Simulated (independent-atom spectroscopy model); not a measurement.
**X-ray reflectivity of Ni / MgO**

Model calculation of the specular X-ray reflectivity by Parratt recursion with Névot-Croce roughness and Henke factors; no beam divergence or background; θ is the grazing angle of incidence, not 2θ. Photon energy 8047.8 eV; layers from the top.

```
layer  density (g/cm³)  thickness (nm)  roughness of its top (nm)
   Ni             7.83             1.9                       0.15
  MgO             3.58       substrate                       0.58
```

(θ (°), log₁₀ R): (0.100, -0.01), (0.150, -0.01), (0.200, -0.01), (0.250, -0.02), (0.300, -0.60), (0.350, -0.99), (0.400, -1.24), (0.450, -1.43), (0.500, -1.59), (0.550, -1.73), (0.600, -1.85), (0.650, -1.97), (0.700, -2.07), (0.750, -2.17), (0.800, -2.27), (0.850, -2.36), (0.900, -2.45), (0.950, -2.54), (1.000, -2.63), (1.050, -2.72), (1.100, -2.80), (1.150, -2.89), (1.200, -2.97), (1.250, -3.06), (1.300, -3.15), (1.350, -3.23), (1.400, -3.32), (1.450, -3.40), (1.500, -3.48), (1.550, -3.57), (1.600, -3.65), (1.650, -3.73), (1.700, -3.81), (1.750, -3.89), (1.800, -3.97), (1.850, -4.04), (1.900, -4.11), (1.950, -4.17), (2.000, -4.24), (2.050, -4.29), (2.100, -4.35), (2.150, -4.40), (2.200, -4.44), (2.250, -4.49), (2.300, -4.53), (2.350, -4.56), (2.400, -4.60), (2.450, -4.63), (2.500, -4.67), (2.550, -4.70), (2.600, -4.73), (2.650, -4.76), (2.700, -4.79), (2.750, -4.82), (2.800, -4.85), (2.850, -4.89), (2.900, -4.92), (2.950, -4.95), (3.000, -4.98), (3.050, -5.01)

The reflectivity stays below one half from 0.3° on. Away from its ends the grid shows no minima deeper than 0.02 in log₁₀ R, and log₁₀ R is -5.0 at 3.05°.
